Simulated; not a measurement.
LiTaO$_{3}$:
```xyz
10
Lattice="2.5684 1.4829 4.6002 -2.5684 1.4829 4.6002 0.0000 -2.9657 4.6002" Properties=species:S:1:pos:R:3 pbc="T T T"
Li     0.0000     0.0000     3.9017
Li     0.0000     0.0000    10.8020
Ta     0.0000     0.0000    13.7967
Ta     0.0000     0.0000     6.8964
O      1.0036    -1.3191     7.8468
O     -1.6442    -0.2096     7.8468
O      0.6406     1.5287     7.8468
O     -0.6406    -1.4371     5.5467
O      1.5648     0.1638     5.5467
O     -0.9242     1.2733     5.5467
```

Relaxed with r²SCAN. Independent-particle spectrum: no excitons, no local fields, no scissors shift; 0.1 eV broadening; ε₁ of the summed bands alone.

Tabulate the dielectric function from DFT-r²SCAN with PAW potentials.



```
E (eV)  ε₁ xx  ε₂ xx  ε₁ zz  ε₂ zz
------  -----  -----  -----  -----
0.0      4.59   0.00   4.48   0.00
0.3      4.60   0.00   4.48   0.00
0.6      4.62   0.00   4.50   0.00
0.9      4.65   0.00   4.53   0.00
1.2      4.70   0.00   4.58   0.00
1.5      4.76   0.00   4.64   0.00
1.8      4.84   0.00   4.71   0.00
2.1      4.94   0.00   4.81   0.00
2.4      5.06   0.00   4.93   0.00
2.7      5.22   0.00   5.09   0.00
3.0      5.42   0.00   5.28   0.00
3.3      5.68   0.00   5.54   0.00
3.6      6.03   0.00   5.88   0.00
3.9      6.53   0.00   6.36   0.00
4.2      7.32   0.00   7.11   0.00
4.5      8.88   0.46   8.61   0.12
4.8     11.12   3.10  11.79   2.46
5.1      9.04   6.41   9.26   8.72
5.4      7.08   7.72   4.99   9.14
5.7      5.32   7.09   2.59   5.77
6.0      4.50   7.92   4.51   5.09
6.3      2.18   7.27   3.76   7.35
6.6      0.95   7.29   0.66   6.78
6.9     -1.02   5.48  -0.48   5.64
7.2     -0.26   4.00  -0.71   3.64
7.5     -0.08   3.12  -0.06   2.39
7.8      0.34   2.38   0.68   1.68
8.1      0.92   1.74   1.59   1.38
8.4      1.68   1.57   2.14   1.51
8.7      2.12   1.58   2.64   1.83
9.0      2.82   1.71   2.97   1.77
9.3      3.66   2.20   3.85   2.19
9.6      3.74   3.93   4.08   4.34
9.9      2.42   4.65   2.12   5.44
10.2     1.52   4.40   0.90   4.25
10.5     1.03   3.88   0.90   3.65
10.8     0.61   3.85   0.95   3.51
11.1     0.72   3.03   0.68   3.38
11.4     0.99   2.94   0.63   3.03
11.7     0.83   3.49   1.04   2.87
12.0     0.56   3.23   0.91   3.63
```

From ε at 4.9 eV (xx: 10.66 + 4.70i), find n, k, the normal reflectivity and the absorption coefficient.

n = 3.34, k = 0.704, R = 31 %, α = 2kE/ħc = 350000 cm⁻¹.

With all bands, ε∞ without local fields is 4.78 (xx = yy), 4.67 (zz). DFPT, with local fields, gives 4.61 (xx = yy), 4.66 (zz).

Space group R3c. The cell was relaxed with r²SCAN under the symmetry of its start; of distortions, only those at the zone centre were tested. No spin polarisation was allowed. Spin–orbit coupling is left out wherever it is not named.

Potentials: the later of the program's two PAW sets.
